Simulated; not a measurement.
The relaxed structure here is a generated cell of Nb: the first start was made by placing the elements on the sites of a structure type, and the end was not matched to a known phase here, so it may be hypothetical. Known forms of Nb include space group No. 229.

One stationary structure of Nb. Space group P6₃/mmc (No. 194), hcp (Mg type). Level of theory: r2SCAN (plane waves to 500 eV, PAW, scalar-relativistic).

```xyz
2
Lattice="2.8588 0.0000 0.0000 -1.4294 2.4758 0.0000 0.0000 0.0000 5.2462" Properties=species:S:1:pos:R:3 pbc="T T T"
Nb     0.0000     1.6505     3.9346
Nb     1.4294     0.8253     1.3115
```

For Nb, the volume per atom is 18.57 Å³ and the band gap comes out as zero (metallic). The density of states at the Fermi level comes out as about 1.3 states/eV/atom (0.05 eV Fermi–Dirac broadening, 19×19×9 k-mesh) and the shortest distances is Nb–Nb 2.86 Å. The k-mesh is 19×19×9.

No spin polarisation in the result.

The run could not lower the symmetry of its start; a shaken copy of this end point relaxes with r2SCAN to R-3m (No. 166) at a tolerance of 0.01 Å, Im-3m (No. 229) at 0.1 Å, 0.31 eV/atom lower.
